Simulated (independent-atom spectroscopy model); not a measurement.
# Photoelectron survey of EuMn₂Sb₂

Material: EuMn₂Sb₂, density 6.057 g/cm³ (from a cell in the Crystallography Open Database). Peak areas are calculated for a homogeneous solid (computed cross sections, dipole angular factors, TPP-2M paths, tabulated binding energies of the elements, no chemical shifts). The TPP-2M gap parameter is set to 0, which shortens the paths if the solid is an insulator. Listed are full shells bound by more than 14 eV, with kinetic energy above 150 eV and area above 1 % of the strongest (a doublet is listed only if both partners pass the cuts on binding and kinetic energy, and then whole if its stronger partner passes 1 %); Auger lines and the 2s levels of N, O and F are left out, and shallow levels are bands in real solids.

Conditions: photon energy 1486.7 eV, 54.7° between source and analyser.

| binding energy (eV) | assignment | relative intensity |
| --- | --- | --- |
| 22.0 | Eu 5p | 3.3 |
| 32.0 | Eu 5s | 1.1 |
| 32.1 | Sb 4d5/2 | 15.8 |
| 33.3 | Sb 4d3/2 | 11.0 |
| 47.2 | Mn 3p | 12.0 |
| 82.3 | Mn 3s | 5.6 |
| 95.6 | Sb 4p | 23.7 |
| 127.7 | Eu 4d5/2 | 23.1 |
| 133.0 | Eu 4d3/2 | 16.0 |
| 153.2 | Sb 4s | 6.8 |
| 257.0 | Eu 4p3/2 | 14.0 |
| 284.0 | Eu 4p1/2 | 6.4 |
| 360.0 | Eu 4s | 5.2 |
| 528.2 | Sb 3d5/2 | 100.0 |
| 537.5 | Sb 3d3/2 | 68.6 |
| 638.7 | Mn 2p3/2 | 50.5 |
| 649.9 | Mn 2p1/2 | 25.9 |
| 766.4 | Sb 3p3/2 | 49.8 |
| 769.1 | Mn 2s | 21.4 |
| 812.7 | Sb 3p1/2 | 23.0 |
| 940.0 | Sb 3s | 14.2 |
| 1127.5 | Eu 3d5/2 | 66.2 |
| 1158.6 | Eu 3d3/2 | 43.3 |

Question: How do the shares of the listed intensity compare with the atomic fractions?

Answer: Sb: 51.5 % of the intensity, 40.0 % of the atoms; Eu: 29.4 % of the intensity, 20.0 % of the atoms; Mn: 19.0 % of the intensity, 40.0 % of the atoms. Subshell cross sections and mean free paths differ from peak to peak.
